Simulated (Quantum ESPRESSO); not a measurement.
**Quadrupole interaction in SrCaS2 (changed cell)**

```
CaSrS2
1.0
    4.21581     0.00000     0.00000
    0.00000     4.21581     0.00000
    0.00000     0.00000     5.78288
Sr Ca S
1 1 2
Direct
  0.00000   0.00000   0.00000
  0.50000   0.50000   0.50000
  0.00000   0.00000   0.50000
  0.50000   0.50000   0.00000
```
The cell was made here from a computed Materials Project entry: strained by -2 % along the unique axis and by +1 % across it, atoms relaxed (PBE without dispersion, pw.x of a modified build of Quantum ESPRESSO, symmetry kept). The parent is SrCaS2 in P4/mmm; whether this form has been observed was not checked. Stability against distortions was not tested.

Computed: field gradients by PBE PAW (JTH datasets; density from pw.x of Quantum ESPRESSO, gradients reconstructed from it by a script), 20 Ha, k-mesh 6×6×4 through Γ.

| site | site symmetry | Vzz (a.u.) | η_Q | ∣C_Q∣ (MHz) |
|---|---|---|---|---|
| Sr (atom 1) | 4/mmm | -0.262 | 0.00 | 18.7 (⁸⁷Sr) |
| Ca (atom 2) | 4/mmm | -0.107 | 0.00 | 1.02 (⁴³Ca) |
| S1 (atom 3) | 4/mmm | -0.363 | 0.00 | 5.79 (³³S) |
| S2 (atom 4) | 4/mmm | 0.174 | 0.00 | 2.78 (³³S) |

Quadrupole moments taken as inputs (sizes, barn, from the tables of PySCF and pymatgen): ⁸⁷Sr 0.305, ⁴³Ca 0.0408, ³³S 0.0678.

Convention: |Vzz| is the largest principal value, η_Q = (Vxx − Vyy)/Vzz, |C_Q| = |eQVzz/h|. Cores are frozen. Against all-electron runs on small test molecules, this scheme's |Vzz| missed by −3 % on S. Sr, Ca had no test against all-electron runs.
